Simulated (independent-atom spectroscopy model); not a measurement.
SmNbO₄: ion backscattering

Material: SmNbO₄, density 6.602 g/cm³ (from a cell in the Crystallography Open Database). Calculated for a thin film: kinematic factor at the mean atomic weight, Rutherford cross section in the laboratory frame with L'Ecuyer screening, area = atoms × cross section. Energy loss, isotope splitting and nuclear resonances are left out, resolution is ideal, and atoms about as light as the ion give no peak.

Conditions: 2 MeV ⁴He ions, scattering angle 150°.

```
energy (keV)  assignment  relative intensity  kinematic factor  cross section (b/sr)
         770           O                 6.0            0.3848                0.0850
        1703          Nb                43.9            0.8514                  2.48
        1811          Sm               100.0            0.9054                  5.64
```

Question: How do the shares of the listed intensity compare with the atomic fractions?

Answer: Sm: 66.7 % of the intensity, 16.7 % of the atoms; Nb: 29.3 % of the intensity, 16.7 % of the atoms; O: 4.0 % of the intensity, 66.7 % of the atoms. The Rutherford cross section grows roughly as Z².
